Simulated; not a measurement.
# Ta2SnO7 — ¹¹⁹Sn Mössbauer parameters

Cell: an entry of the Crystallography Open Database (COD), ions relaxed with PBE at fixed cell.

Space group C2/c (No. 15); a = 17.1400, b = 4.8650, c = 5.5480 Å, β = 91.00°.

| site | Wyckoff | site symmetry | x | y | z |
| --- | --- | --- | --- | --- | --- |
| Ta | 8f | 1 | 0.6676 | 0.7398 | 0.6816 |
| Sn | 4e | 2 | 0.5000 | 0.6979 | 0.2500 |
| O7 | 4e | 2 | 0.5000 | 0.9096 | 0.7500 |
| O9 | 8f | 1 | 0.5798 | 0.5202 | 0.5156 |
| O13 | 8f | 1 | 0.6481 | 0.0311 | 0.4415 |
| O17 | 8f | 1 | 0.2224 | 0.0718 | 0.3400 |

One atom of each set is listed; the run and its k-mesh use a cell of 20 atoms with edges of 8.91, 8.91, 5.55 Å.

Method: Kohn–Sham DFT, PBE, plane waves and PAW, scalar-relativistic, 420 eV cutoff, Γ-centred 5×5×5 k-points, Fermi–Dirac smearing 0.02 eV.

Isomer shifts (against SnO₂) follow from the electron density at the nucleus, δ = α(ρ − ρ₀), with α = 0.099 mm s⁻¹ a₀³ and ρ₀ = 183191.44 a₀⁻³ from a line fitted to 8 measured compounds at this level of theory (rms miss 0.12 mm/s). ΔE_Q = ½eQV_zz(1 + η²/3)^½ with Q = -0.132 b for the 23.9 keV state.

(1) Give the isomer shift and quadrupole splitting of each Sn site.

Answers

(1) 

| site | atoms | first shell | ρ − ρ₀ (a₀⁻³) | δ (mm/s) | ΔE_Q (mm/s) | η |
| --- | --- | --- | --- | --- | --- | --- |
| Sn | 2 | 5 O at 1.91–2.18 Å | 6.8 | 0.68 | 1.62 | 0.21 |

The shift of Sn is between ionic Sn(IV) and covalent tin.

At this cell the principal stresses reach 6 GPa in size with PBE, which can matter for small gradients. Without spin–orbit coupling (the program notes it for Sn) the gradients can shift by some per cent, and by up to a factor of two, as the program warns. The database positions were far from equilibrium, so the relaxed structure may not be the compound's real one.

Timing: the run behind this (20 atoms in its input) needed 4.3 min on 2 threads of Arm Neoverse V2, with a peak memory of 1.2 GiB. Command: `dft run input.yaml --threads 2 --pin off --max-ram 5120MiB --backend cpu --events-out ev --progress --plain --runs-dir out`. The host was shared with other jobs. The program was a development build.
